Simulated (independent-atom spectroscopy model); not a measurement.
Ion backscattering of LuPt

Material: LuPt, density 14.998 g/cm³ (from a DFT-relaxed cell). Simulated ion backscattering from a thin film (Rutherford cross sections with L'Ecuyer screening, mean atomic weights, no energy loss or resonances); ideal resolution, and atoms about as light as the ion give no peak.

Conditions: 2.3 MeV ⁴He ions, scattering angle 170°.

```csv
energy (keV),assignment,relative intensity,kinematic factor,cross section (b/sr)
2100,Lu,83.0,0.9132,4.95
2120,Pt,100.0,0.9218,5.96
```
